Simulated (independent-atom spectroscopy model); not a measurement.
Line intensities are computed for a thin foil, without absorption or detector efficiency. Only a fixed set of main lines is modelled (Kα, Kβ; from Sc Lℓ, Lη, Lα, Lβ1-4,6,15, Lγ1-3; from Gd Mα and Mβ, which are rough), and Siegbahn partners within 80 eV are merged at their weighted mean. Lines under 0.5 % are left out. Conditions: 200 keV beam, spectrum up to 20 keV.

Question: Every element of the compound shows at least one peak. Which elements are present, and in what ratio?

```
energy (keV)  relative intensity
       0.678                 2.6
       0.693                0.68
       0.776                29.1
       0.791                 8.3
       0.866                 1.6
       1.185                57.8
       1.217                23.1
       5.362                 4.1
       6.050                 1.2
       6.054               100.0
       6.687                 8.7
       6.713                44.8
       6.832                12.4
       6.867                0.97
       6.925                35.1
       7.102                17.0
       7.649                 4.7
       7.790                 7.9
       8.098                 5.1
```

In this model the signal per atom, relative to the largest, is 1.00 for the peak at 6.925, 0.950 for the peak at 6.054.

Answer: Gd₃Co. Assignments: 0.678 Co Lℓ, 0.693 Co Lη, 0.776 Co Lα1,2, 0.791 Co Lβ1, 0.866 Co Lβ3,4, 1.185 Gd Mα1,2, 1.217 Gd Mβ, 5.362 Gd Lℓ, 6.050 Gd Lη, 6.054 Gd Lα1,2, 6.687 Gd Lβ4, 6.713 Gd Lβ1, 6.832 Gd Lβ3, 6.867 Gd Lβ6, 6.925 Co Kα1,2, 7.102 Gd Lβ2,15, 7.649 Co Kβ1,3, 7.790 Gd Lγ1, 8.098 Gd Lγ2,3. Intensity over signal per atom gives Co 35.1/1.00 ≈ 35, Gd 100.0/0.950 ≈ 110, in the ratio 1 : 3.
